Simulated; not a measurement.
In r²SCAN in a plane-wave PAW code, InP in the hexagonal phase (P6_3mc; In on 2b, P on 2b, In on 2a, P on 2a) relaxes to a = 4.173 Å, c = 13.666 Å. In on 2b has 4 nearest neighbours from 2.56 Å (tetrahedral); P on 2b has 4 nearest neighbours from 2.56 Å (tetrahedral); In on 2a has 4 nearest neighbours from 2.56 Å (tetrahedral); P on 2a has 4 nearest neighbours from 2.56 Å (tetrahedral). Its formation energy from the elements is -0.37 eV/atom, with no fitted shifts.

The Kohn–Sham gap is 1.06 eV (direct). The valence maximum lies at Γ and the conduction minimum at Γ. The screened hybrid HSE06 puts the gap at 1.39 eV. Gap from r²SCAN with spin–orbit coupling: 1.03 eV. The electron mass is 0.073, 0.079, 0.079 mₑ (principal values).

An equation-of-state fit gives a bulk modulus of 68.0 GPa. The relaxed-ion elastic constants in GPa are C11 = 117, C12 = 49.4, C13 = 36.9, C33 = 132, C44 = 29.1. The elastic constants imply a Debye temperature near 303 K. Bader charges are In +0.97 to +0.98, P -0.97 e.

The start of the workflow was typed in or built on a structure type; the Crystallography Open Database copy checked does not list it. It is not the phase usual at ambient conditions (space group No. 216). The r²SCAN relaxation kept the symmetry of its start; whether a distortion lowers the energy is not shown. The references are the lowest solids computed at this level, not always the standard phases. Spin–orbit coupling is left out wherever it is not named.

Potentials: the earlier of the program's two PAW sets. The files were generated under PBE; for other functionals the program regenerates the frozen cores, and for LDA and PBEsol the local potential too.
